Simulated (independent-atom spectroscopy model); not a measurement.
## Ion backscattering of ZrGeRh

Material: ZrGeRh, density 8.824 g/cm³ (from a DFT-relaxed cell). Calculated for a thin film: kinematic factor at the mean atomic weight, Rutherford cross section in the laboratory frame with L'Ecuyer screening, area = atoms × cross section. Energy loss, isotope splitting and nuclear resonances are left out, resolution is ideal, and atoms about as light as the ion give no peak.

Conditions: 2 MeV ⁴He ions, scattering angle 170°.

| energy (keV) | assignment | relative intensity | kinematic factor | cross section (b/sr) |
| --- | --- | --- | --- | --- |
| 1607 | Ge | 50.6 | 0.8033 | 1.33 |
| 1680 | Zr | 79.0 | 0.8401 | 2.08 |
| 1714 | Rh | 100.0 | 0.8569 | 2.64 |

Task: How do the shares of the listed intensity compare with the atomic fractions?

Result: Rh: 43.6 % of the intensity, 33.3 % of the atoms; Zr: 34.4 % of the intensity, 33.3 % of the atoms; Ge: 22.0 % of the intensity, 33.3 % of the atoms. The Rutherford cross section grows roughly as Z².
